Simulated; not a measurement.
antiNiAs-structured AcSb

Computed with an electronic-structure code (plane waves, PAW, 600 eV cutoff): PBE, scalar-relativistic, no spin polarisation, 8×8×4 k-mesh, Gaussian smearing of 0.05 eV; PAW files: the program's generated set soft_2.

```xyz
4
Lattice="4.6808 0.0000 0.0000 -2.3404 4.0537 0.0000 0.0000 0.0000 8.2004" Properties=species:S:1:pos:R:3 pbc="T T T"
Ac    0.0000    2.7024    2.0501
Ac    2.3404    1.3512    6.1503
Sb    0.0000    0.0000    0.0000
Sb    0.0000    0.0000    4.1002
```

The cell came from substitution into a structure type; whether the compound takes it is for experiment to say.

Cell and atoms are those of this level's equilibrium.

The cell has space group P6_3/mmc (read at 0.01 Å). In it the stress is -0.02, -0.02, 0.03, 0.00, 0.00, 0.00 GPa and the largest force component 0.000 eV/Å. Each change below starts from this cell, without further relaxation. Stress is in GPa, positive in compression, in the order xx, yy, zz, yz, xz, xy; energies are counted from the cell above and are free energies with the smearing's entropy, which match forces and stress in a metal.

Q: What happens when atom 3 (Sb) is moved by 0.12 Å along x?

A: The energy changes by 22.2 meV per cell, and the force on it along the shift is -0.376 eV/Å (−F/u = 3.14 eV/Å²). Stress: 0.06, 0.07, 0.07, -0.12, 0.00, 0.00.
```tsv
atom	Fx (eV/Å)	Fy	Fz
Ac1	0.241	-0.028	0.031
Ac2	0.241	0.028	-0.031
Sb3	-0.376	0.000	0.000
Sb4	-0.106	0.000	0.000
```
In a harmonic crystal the energy would rise by −½F·u = ½ × 3.14 × 0.12² eV = 22.6 meV, which matches.

Q: One atom was moved along a Cartesian axis, and these forces appeared. Which atom, and about how far?
| atom | Fx (eV/Å) | Fy | Fz |
| --- | --- | --- | --- |
| Ac1 | 0.000 | 0.041 | 0.001 |
| Ac2 | 0.000 | 0.039 | -0.001 |
| Sb3 | 0.000 | -0.061 | 0.000 |
| Sb4 | 0.000 | -0.019 | 0.000 |

A: Atom 3 (Sb) is moved by 0.02 Å along y; the energy changes by 0.6 meV per cell.

Q: What stress follows from an engineering strain of -1 % in yy, atoms carried along?

A: 0.30, 0.75, 0.37, 0.00, 0.00, 0.00 GPa; the energy changes by 3.5 meV per cell.
```tsv
atom	Fx (eV/Å)	Fy	Fz
Ac1	0.000	0.035	0.000
Ac2	0.000	-0.035	0.000
Sb3	0.000	0.000	0.000
Sb4	0.000	0.000	0.000
```
The change of the stress over the strain gives a clamped-atom stiffness of about 76 GPa for this component, a secant value that lies under the elastic constant in tension and over it in compression, by several per cent for each per cent of strain.
In a harmonic crystal the energy would rise by V(½Cε² − σ₀ε), with σ₀ the stress of the unstrained cell, = 3.5 meV, which matches.

Q: What stress follows from an engineering strain of 3 % in zz, atoms carried along?

A: -0.83, -0.83, -2.66, 0.00, 0.00, 0.00 GPa; the energy changes by 38.7 meV per cell.
The change of the stress over the strain gives a clamped-atom stiffness of about 90 GPa for this component, a secant value that lies under the elastic constant in tension and over it in compression, by several per cent for each per cent of strain.
In a harmonic crystal the energy would rise by V(½Cε² − σ₀ε), with σ₀ the stress of the unstrained cell, = 38.3 meV, which matches.

Scalar-relativistic only: spin–orbit splittings of the heavy atoms' levels are missing.

Run times: 5 timed runs behind this (PBE single point; inputs of 4 atoms) took 20 s to 2 min of wall time each (median 51 s), on 2 threads (processor not recorded). The program was a development build.
